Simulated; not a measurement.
YN:
```
YN
1.0
    0.00000     2.45311     2.45311
    2.45311     0.00000     2.45311
    2.45311     2.45311     0.00000
Y N
1 1
Cartesian
  0.00000   0.00000   0.00000
  2.45311   2.45311   2.45311
```

Relaxed with PBE. Special points in fractions of this cell's reciprocal vectors: Γ (0.000, 0.000, 0.000); X (0.500, 0.000, 0.500); U (0.625, 0.250, 0.625); K (0.375, 0.375, 0.750); L (0.500, 0.500, 0.500); W (0.500, 0.250, 0.750).

Task: List the band energies nearest the valence-band maximum at these points for PBE (plane waves, PAW).

Result: In eV from the valence-band maximum; about four levels below and three above (degenerate sets whole), none deeper than 8.9 eV; points with the same levels are listed once.

```tsv
k	below	above
Γ	0.00 0.00 0.00	3.13 3.13 3.13
X	-1.52 -0.40 -0.40	0.21 6.79 7.12
U	-2.18 -1.60 -1.30	2.45 6.20 6.98
L	-4.04 -2.22 -2.22	5.64 6.31 6.31
W	-2.13 -1.55 -1.55	3.98 3.98 7.21
```

Space group Fm-3m (rock salt). The PBE relaxation kept the symmetry of its start. No spin polarisation was allowed. Scalar-relativistic: spin–orbit coupling is off unless named, which matters more the heavier the elements.

Potentials: the earlier of the program's two PAW sets.
